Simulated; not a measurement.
# Zone-centre modes in K₃GaCl₆

These are results of DFT PBE, scalar-relativistic, plane waves, PAW, not measurements. The runs took a 420 eV cutoff, a Γ-centred 4×4×4 mesh and Gaussian smearing (0.05 eV). No spin polarisation.

The undisturbed cell (relaxed at this level; it needn't be the usual structure):

```yaml
crystal:
  lattice:
    - [0.00000, 5.34418, 5.34418]
    - [5.34418, 0.00000, 5.34418]
    - [5.34418, 5.34418, 0.00000]
  atoms:
    - { symbol: K, position: [0.75000, 0.75000, 0.75000] }
    - { symbol: K, position: [0.25000, 0.25000, 0.25000] }
    - { symbol: K, position: [0.50000, 0.50000, 0.50000] }
    - { symbol: Ga, position: [0.00000, 0.00000, 0.00000] }
    - { symbol: Cl, position: [0.77650, 0.22350, 0.22350] }
    - { symbol: Cl, position: [0.22350, 0.22350, 0.77650] }
    - { symbol: Cl, position: [0.22350, 0.77650, 0.77650] }
    - { symbol: Cl, position: [0.22350, 0.77650, 0.22350] }
    - { symbol: Cl, position: [0.77650, 0.22350, 0.77650] }
    - { symbol: Cl, position: [0.77650, 0.77650, 0.22350] }
```

Harmonic modes by finite displacements of 0.02 Å, without the LO–TO term.

(1) At this geometry, is the structure stable against these modes?

(2) List the wavenumbers in cm⁻¹.

Results:

(1) No: 9 modes are unstable, the strongest at 61i cm⁻¹.

(2) 61i, 61i, 61i, 35i, 35i, 35i, 11i, 11i, 11i, 0, 0, 0, 80, 80, 80, 121, 121, 121, 146, 146, 146, 182, 182, 182, 190, 190, 259, 259, 259, 291.

Cost: 1 run of about 1.6 core-minutes, on Arm Neoverse V2 (shared hosts).